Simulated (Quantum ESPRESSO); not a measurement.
Field gradients of BiClO from PBE PAW (JTH datasets; density from pw.x of a modified build of Quantum ESPRESSO, gradients reconstructed from it by a script), 25 Ha, k-mesh 6×6×3 through Γ:

```xyz
6
Lattice="3.8934 0.0000 0.0000 0.0000 3.8934 0.0000 0.0000 0.0000 7.4932" Properties=species:S:1:pos:R:3 pbc="T T T"
Bi     0.0000     1.9467     6.2766
Bi     1.9467     0.0000     1.2166
Cl     1.9467     0.0000     4.8974
Cl     0.0000     1.9467     2.5958
O      0.0000     0.0000     0.0000
O      1.9467     1.9467     0.0000
```
The cell was made here from a computed Materials Project entry: Bi1 and its equivalents moved by 0.04 Å along (0.00, 0.00, 1.00), space group kept. The parent is BiClO in P4/nmm; whether this form has been observed was not checked. Stability against distortions was not tested.

Vzz is the sum of three terms, each taken along its main axis: the smooth valence density, the ions (nucleus and frozen core) with the augmentation charges of all other spheres, and the all-electron minus smooth density in the atom's own sphere. The split hangs on the datasets.  Cores are frozen. Against all-electron runs on small test molecules, this scheme's |Vzz| missed by −3 to −9 % on Cl, −2 to +6 % on O. Bi had no test against all-electron runs. Spin–orbit coupling is left out, a limit on Bi.

| site | smooth valence density | ions and other spheres | own sphere | Vzz (a.u.) |
|---|---|---|---|---|
| Bi (atoms 1, 2) | 0.102 | -0.102 | [?] | [?] |
| Cl (atoms 3, 4) | -0.095 | 0.072 | [?] | [?] |
| O (atoms 5, 6) | 0.162 | -0.190 | [?] | [?] |

Q: Complete the blanks.

A: 
- Bi (atoms 1, 2), own sphere: -1.014
- Bi (atoms 1, 2), Vzz (a.u.): -1.014
- Cl (atoms 3, 4), own sphere: -0.286
- Cl (atoms 3, 4), Vzz (a.u.): -0.308
- O (atoms 5, 6), own sphere: -0.085
- O (atoms 5, 6), Vzz (a.u.): -0.113
